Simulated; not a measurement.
According to DFT-PBEsol with PAW potentials, AlIr in the rock salt structure (Fm-3m) relaxes to a = 4.999 Å. Al has 6 nearest neighbours from 2.50 Å (octahedral). Its formation energy from the elements is 0.040 eV/atom, with no fitted shifts.

Electronic character: metallic (no gap). The run with spin–orbit coupling is classed as metallic too.

The bulk modulus is 1680 kbar. The relaxed-ion elastic constants in GPa are C11 = 345, C12 = 78.7, C44 = -87.9. The highest mode at Γ lies at 278 cm⁻¹.

The start of the workflow was typed in or built on a structure type; neither database checked (COD, Materials Project) lists it. Its standing as an ambient phase is unchecked. Symmetry was held in the PBEsol relaxation. At this level the phase is mechanically unstable. The run is not spin-polarised. As this level gives no gap, shear constants depend on the k-mesh and smearing (Fermi–Dirac, 0.1 eV here). As this level gives no gap, phonon frequencies hold no LO–TO term and depend on the k-mesh and smearing (Fermi–Dirac, 0.1 eV here). The references are the lowest solids computed at this level, not always the standard phases. Spin–orbit coupling is left out wherever it is not named.

Potentials: the earlier of the program's two PAW sets. The files were generated under PBE; for other functionals the program regenerates the frozen cores, and for LDA and PBEsol the local potential too.
